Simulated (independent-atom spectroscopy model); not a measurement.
Simulated: specular X-ray reflectivity by Parratt recursion with Névot-Croce roughness and Henke factors; no beam divergence or background; θ is the grazing angle of incidence, not 2θ. Photon energy 10000 eV (λ = 1.2398 Å).

Q: A film of Ta lies on MgO (density 3.58 g/cm³, roughness 0.44 nm). What thickness, density and surface roughness give this curve?

(θ (°), log₁₀ R): (0.080, -0.03), (0.110, -0.04), (0.140, -0.06), (0.170, -0.07), (0.200, -0.09), (0.230, -0.11), (0.260, -0.13), (0.290, -0.17), (0.320, -0.21), (0.350, -0.28), (0.380, -0.43), (0.410, -0.70), (0.440, -0.93), (0.470, -1.29), (0.500, -1.36), (0.530, -1.54), (0.560, -1.99), (0.590, -1.85), (0.620, -1.90), (0.650, -2.43), (0.680, -2.51), (0.710, -2.24), (0.740, -2.47), (0.770, -3.27), (0.800, -2.87), (0.830, -2.64), (0.860, -2.95), (0.890, -4.11), (0.920, -3.28), (0.950, -3.02), (0.980, -3.33), (1.010, -4.93), (1.040, -3.72), (1.070, -3.38), (1.100, -3.62), (1.130, -4.80), (1.160, -4.20), (1.190, -3.74), (1.220, -3.87), (1.250, -4.61), (1.280, -4.67), (1.310, -4.11), (1.340, -4.13), (1.370, -4.59), (1.400, -4.96), (1.430, -4.48), (1.460, -4.40), (1.490, -4.68), (1.520, -5.07), (1.550, -4.83), (1.580, -4.68), (1.610, -4.83), (1.640, -5.14), (1.670, -5.12), (1.700, -4.97), (1.730, -5.03), (1.760, -5.24), (1.790, -5.34), (1.820, -5.25), (1.850, -5.26)

A: The curve was made with thickness 26.6 nm, density 16.41 g/cm³ and roughness 0.87 nm. In a fit the fringe spacing fixes the thickness, the fringe contrast, and the critical angle where the film's is the higher one, the density, and the decay at high angle the roughness. Three successive clear minima on this grid, from 1.52° to 1.79°, give λ/(2Δsin θ) ≈ 26 nm without a refraction correction.
